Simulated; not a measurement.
YbSb:
Space group Fm-3m (No. 225); a = b = c = 6.236 Å, α = β = γ = 90.00°

```csv
atom,site,symmetry,x,y,z
Yb,4b,m-3m,0.5000,0.5000,0.5000
Sb,4a,m-3m,0.0000,0.0000,0.0000
```
(The calculation used a cell of 2 atoms; values per cell refer to that cell.)

This is the PBE-relaxed structure.

Task: All from plane-wave PAW PBE, unless another level is named. Predict the electronic character.

Result: metallic (no gap).

Task: Next, the formation energy from the elements (no fitted shifts)?

Result: -0.83 eV/atom.

Task: Next, the density of states at the Fermi level?

Result: 1.7 states/eV per atom (mean over ±0.08 eV).

The workflow started from an entry of the Crystallography Open Database (COD). Its standing as an ambient phase is unchecked. The PBE relaxation kept the symmetry of its start; its stability against distortions is not shown here. The workflow began spin-polarised and lost its moments, so the results are for a non-magnetic state. Real YbSb has trivalent Yb with local 4f moments, which this state misses; the density of states at the Fermi level and the formation energy are therefore not reliable guides to the real compound. The 4f shell is in the valence. No Hubbard U is applied. The references are the lowest solids computed at this level, not always the standard phases. Scalar-relativistic: spin–orbit coupling is off unless named, which matters more the heavier the elements.

Potentials: the later of the program's two PAW sets.
